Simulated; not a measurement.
SiGeO$_{3}$:
```cif
data_GeO3Si
_chemical_formula_sum 'Si1 Ge1 O3'
_space_group_name_H-M_alt 'P4mm'
_space_group_IT_number 99
_space_group_name_Hall 'P 4 -2'
_cell_length_a 3.38944
_cell_length_b 3.38944
_cell_length_c 4.28360
_cell_angle_alpha 90.000
_cell_angle_beta 90.000
_cell_angle_gamma 90.000
loop_
_atom_site_label
_atom_site_type_symbol
_atom_site_symmetry_multiplicity
_atom_site_Wyckoff_symbol
_atom_site_fract_x
_atom_site_fract_y
_atom_site_fract_z
_atom_site_occupancy
Si1 Si 1 b 0.50000 0.50000 0.60092 1
Ge1 Ge 1 a 0.00000 0.00000 0.14625 1
O1 O 2 c 0.00000 0.50000 0.48279 1
O2 O 1 b 0.50000 0.50000 0.97744 1
```

Relaxed with LDA.

### Question
Give the optical modes at the zone centre with their infrared and Raman activity from DFPT, plane-wave PAW LDA.

### Answer
Transverse frequencies, without the LO–TO term; a row sums one degenerate level.

| ω (cm⁻¹) | degeneracy | IR ((D/Å)²/amu) | Raman (Å⁴/amu) | activity | symmetry |
|---|---|---|---|---|---|
| 100i | 2 | 37.22 | 13 | IR+Raman | E |
| 271 | 1 | 8.43 | 140 | IR+Raman | A1 |
| 307 | 1 | 0.00 | 1.0 | Raman | B1 |
| 312 | 2 | 10.87 | 1.6 | IR+Raman | E |
| 413 | 2 | 38.10 | 0.27 | IR+Raman | E |
| 518 | 1 | 15.58 | 1.5 | IR+Raman | A1 |
| 739 | 2 | 14.34 | 0 | IR | E |
| 891 | 1 | 18.25 | 210 | IR+Raman | A1 |

### Question
How high does the top mode go among those that the LO–TO term moves?

### Answer
816 cm⁻¹ for q along x, 816 cm⁻¹ for q along y, 1004 cm⁻¹ for q along z.

The start of the workflow was typed in or built on a structure type; neither database checked (COD, Materials Project) lists it. Its standing as an ambient phase is unchecked. The cell was relaxed with LDA under the symmetry of its start. At this level the phase is dynamically unstable (imaginary phonons). A crystal of weakly bound units computed without a dispersion correction: the cell and the soft elastic constants depend strongly on that.

Potentials: the earlier of the program's two PAW sets. The files were generated under PBE; for other functionals the program regenerates the frozen cores, and for LDA and PBEsol the local potential too.
